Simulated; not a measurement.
Given:

Si:
```xyz
2
Lattice="0.0000 2.7168 2.7168 2.7168 0.0000 2.7168 2.7168 2.7168 0.0000" Properties=species:S:1:pos:R:3 pbc="T T T"
Si     4.0752     4.0752     4.0752
Si     2.7168     2.7168     2.7168
```

This is the PBEsol-relaxed structure.

All from DFT-PBEsol with PAW potentials, unless another level is named. Give the bulk modulus (Birch–Murnaghan fit).

93.7 GPa.

What about the elastic constants (relaxed ions, GPa)?

C11 = 157, C12 = 62.6, C44 = 73.6.

Space group Fd-3m (diamond). The PBEsol relaxation kept the symmetry of its start.

Potentials: the earlier of the program's two PAW sets. The files were generated under PBE; for other functionals the program regenerates the frozen cores, and for LDA and PBEsol the local potential too.
